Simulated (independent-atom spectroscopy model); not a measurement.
## Angle-resolved photoemission from 5.3 nm ZrN on Al₂O₃

Model calculation of the angle-resolved photoelectron peak ratio of a uniform film on a substrate, with effective attenuation lengths from TPP-2M inelastic mean free paths (nominal band gaps) corrected for elastic scattering by the single-scattering albedo, Dirac-Hartree-Slater cross sections, magic-angle geometry in the dipole approximation. Angles are from the surface normal. Film ZrN (6.78 g/cm³) on Al₂O₃ (3.95 g/cm³), photon energy 9251.7 eV, peaks Zr 2s (film) and Al 1s (substrate).

Attenuation lengths: 7.85 nm for the film peak in the film, 8.85 nm for the substrate peak in the film and 12.7 nm in the substrate.

The ratio is R = R∞·[1 − exp(−d/(L_f cos θ))]/exp(−d/(L_s cos θ)), with L_f and L_s the first two lengths and R∞ = 1.722 the ratio of the bulk signals, which holds the third.

```tsv
emission angle (°)	film/substrate ratio
0	1.54
10	1.57
20	1.67
30	1.86
40	2.20
45	2.47
50	2.84
55	3.38
```
